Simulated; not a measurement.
SiO2:
Space group P4₁2₁2 (No. 92); a = 4.9826 Å, b = 4.9826 Å, c = 6.9210 Å, α = 90.00°, β = 90.00°, γ = 90.00°

| atom | site | symmetry | x | y | z |
|---|---|---|---|---|---|
| Si | 4a | ..2 | 0.3021 | 0.3021 | 0.0000 |
| O | 8b | 1 | 0.2383 | 0.1086 | 0.1811 |

Relaxed at zero pressure with r²SCAN in a plane-wave PAW code.

Question: The volume is raised by 3 % and shape and atoms relax at that volume. What pressure results, and how do the axes share the change?

Answer: -0.4 GPa; a 0.8 %, b 0.8 %, c 1.3 %; the energy rises by 1 meV/atom.

Question: The gap sampled on the k-mesh is 6.35 eV before. And after?

Answer: 6.29 eV.

Question: Give the new structure.

Answer: 
Space group P4₁2₁2 (No. 92); a = 5.0248 Å, b = 5.0248 Å, c = 7.0094 Å, α = 90.00°, β = 90.00°, γ = 90.00°

| atom | site | symmetry | x | y | z |
|---|---|---|---|---|---|
| Si | 4a | ..2 | 0.2971 | 0.2971 | 0.0000 |
| O | 8b | 1 | 0.2403 | 0.0987 | 0.1762 |

The phase is kept; no other phase was compared at this pressure.

Space group P4_12_12. Symmetry was held in the r²SCAN relaxation; phonons of the zero-pressure structure on a 2×2×2 q-mesh show no instability, and none were computed at the larger volume.

Potentials: the earlier of the program's two PAW sets. The files were generated under PBE; for other functionals the program regenerates the frozen cores, and for LDA and PBEsol the local potential too.
